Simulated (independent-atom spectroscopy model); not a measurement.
# Yb₂MgSe₄: X-ray fluorescence

Material: Yb₂MgSe₄, density 5.612 g/cm³ (from a DFT-relaxed cell). Simulated primary fluorescence of a thick homogeneous sample (Sherman equation, xraylib cascade cross sections); no secondary enhancement or detector response. Only a fixed set of main lines is modelled (Kα, Kβ; from Sc Lℓ, Lη, Lα, Lβ1-4,6,15, Lγ1-3; from Gd Mα and Mβ, which are rough), and Siegbahn partners within 80 eV are merged at their weighted mean. Lines under 1 keV or 0.3 % are left out.

Conditions: 15 keV photons, incidence 45°, take-off 45° from the surface.

```
energy (keV)  assignment  relative intensity  depth (μm)
       1.379    Se Lα1,2                0.46        0.80
       6.545       Yb Lℓ                0.83         4.3
       7.411    Yb Lα1,2                22.7         5.2
       7.580       Yb Lη                0.38         5.3
       8.313      Yb Lβ4                 2.6         6.0
       8.402      Yb Lβ1                16.0         6.1
       8.537      Yb Lβ3                 3.6         6.2
       8.757   Yb Lβ2,15                 4.8         6.4
       9.780      Yb Lγ1                 2.4         5.2
      10.121    Yb Lγ2,3                 1.1         4.6
      11.208    Se Kα1,2               100.0         5.0
      12.494    Se Kβ1,3                17.4         5.9
      12.652      Se Kβ2                0.97         5.9
```

The depth is the 1/e sampling depth of each line in this geometry.

Question: How do the shares of the listed intensity compare with the atomic fractions?

Answer: Se: 68.6 % of the intensity, 57.1 % of the atoms; Yb: 31.4 % of the intensity, 28.6 % of the atoms. Excitation, fluorescence yield and absorption in the matrix differ from line to line. No peak is listed for Mg (not excited, outside the range or under the cut).
